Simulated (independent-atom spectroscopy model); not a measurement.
Simulated ion backscattering from a thin film (Rutherford cross sections with L'Ecuyer screening, mean atomic weights, no energy loss or resonances); ideal resolution, and atoms about as light as the ion give no peak. Conditions: 1.5 MeV ⁴He ions, scattering angle 165°.

Q: Every element of the compound shows at least one peak. Which elements are present, and in what ratio?

```csv
energy (keV),relative intensity
647,19.7
751,7.6
1256,100.0
```

In this model the signal per atom, relative to the largest, is 0.0493 for the peak at 647, 0.0758 for the peak at 751, 1.00 for the peak at 1256.

A: NaYF₄. Assignments: 647 F, 751 Na, 1256 Y. Intensity over signal per atom gives F 19.7/0.0493 ≈ 400, Na 7.6/0.0758 ≈ 100, Y 100.0/1.00 ≈ 100, in the ratio 4 : 1 : 1.
